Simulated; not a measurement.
Monolayer Zr2NS2 (M2XT2 MXene (fcc sites)-type, P-3m1 in the vacuum cell, 5 atoms) under equal strain ε along x and y, atoms relaxed, PBE in a plane-wave PAW code. Strained cells keep size and symmetry, so buckling is not allowed; words on stability below refer to the unstrained layer.

```
ε (%)  tension xx (N/m)
-----  ----------------
-4               -10.87
-2                    ?
0                  0.00
2                  4.18
4                  7.65
```

Fit the shown tensions and predict the withheld one.

A parabola gives σ = -0.02 + 231.3ε + (-995)ε² N/m, whose slope estimates C11 + C12. At ε = -0.02 that is -5.04 N/m. The run itself gave -4.99 N/m.

The layer was typed in or built on a layer type; whether it exists free-standing was not checked. The cell was relaxed with PBE under the symmetry of its start; whether a distortion lowers the energy is not shown. The workflow began spin-polarised and lost its moments.

Potentials: the later of the program's two PAW sets.
